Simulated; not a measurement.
MgCoGe in space group P4/nmm (No. 129; Mg on 2c, Co on 2a, Ge on 2c), plane-wave PAW r²SCAN, all energies at zero smearing, with the estimated change up to a 700 eV cutoff added, with one set of potentials and settings (totals compare only within such a set). Cell of 6 atoms (2 Mg, 2 Co, 2 Ge): -22723.010 eV.

```tsv
element	reference phase	E (eV/atom)
Mg	P6_3/mmc, 2 atoms in the cell	-1926.4080
Co	Fm-3m, 1 atoms in the cell, spin-polarised	-5131.5563
Ge	Fd-3m, 2 atoms in the cell	-4302.9121
```

Formation energy per atom, worked out: (-22723.010 − 2×(-1926.4080) − 2×(-5131.5563) − 2×(-4302.9121))/6 = -0.210 eV/atom (-20 kJ per mol of atoms), at 0 K, without zero-point energy or fitted corrections.

The first step of the workflow began from a Materials Project structure, measured or hypothetical; the Crystallography Open Database copy checked does not list it. Its standing as an ambient phase is unchecked. Symmetry was held in the r²SCAN relaxation; its stability against distortions is not shown here. No spin polarisation was allowed. The references are the lowest solids computed at this level, not always the standard phases.

Potentials: the earlier of the program's two PAW sets.
